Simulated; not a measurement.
**ThTe (CuPt-type structure)**

The computed numbers are results of PBEsol, scalar-relativistic (no spin polarisation) in a plane-wave PAW code at 420 eV, Γ-centred 10×10×10 mesh, 0.05 eV Gaussian smearing. The datasets are the program's generated set soft_2.

```cif
data_structure
_symmetry_space_group_name_H-M 'R-3m:H'
_symmetry_Int_Tables_number 166
_cell_length_a 4.2321
_cell_length_b 4.2321
_cell_length_c 11.6998
_cell_angle_alpha 90.000
_cell_angle_beta 90.000
_cell_angle_gamma 120.000
_cell_volume 181.48
loop_
_atom_site_label
_atom_site_type_symbol
_atom_site_symmetry_multiplicity
_atom_site_Wyckoff_symbol
_atom_site_fract_x
_atom_site_fract_y
_atom_site_fract_z
_atom_site_occupancy
Th1 Th 3 b 0.66667 0.33333 0.83333 1
Te1 Te 3 a 0.00000 0.00000 0.00000 1
```

This is a trial structure; measured cells of the compound in the Crystallography Open Database are in space group Pm-3m.

The cell above was scaled in volume, and shape and atoms were relaxed at each volume within its symmetry. Energies are counted from the cell above.

```csv
V (Å³/atom),ΔE (meV/atom),P (GPa)
29.04,11.9,3.4
29.64,3.5,1.9
30.25,0.0,0.0
30.85,?,?
31.46,11.7,-3.1
```

Question: Fill in the withheld row.

Answer: ΔE (meV/atom): 3.3, P (GPa): -1.7.

Question: Can a bulk modulus be trusted from these points?

Answer: No. The energies are smooth (scatter 0.18 meV/atom), but the fit's B0′ of -2.4 is out of the usual range: the curve is too flat or too lopsided over this range, or mesh noise enters, and a third-order form can't fix it.

For elements this heavy, spin–orbit coupling would shift levels and gaps; it isn't included here. The run is a metal.

Wall-clock times with 2 atoms in the input, where recorded: PBEsol fixed-volume relaxation (4 runs), 4.4 to 12 s each; PBEsol single point, 8.1 s. They ran on 4 threads of Arm Neoverse V1. Launch command: `dft run input.yaml --threads 4 --pin off --max-ram 4096MiB --backend cpu --events-out ev --progress --plain --runs-dir out`. The times give a sense of scale, and aren't a controlled comparison. The hosts were shared, and the program was a development build.
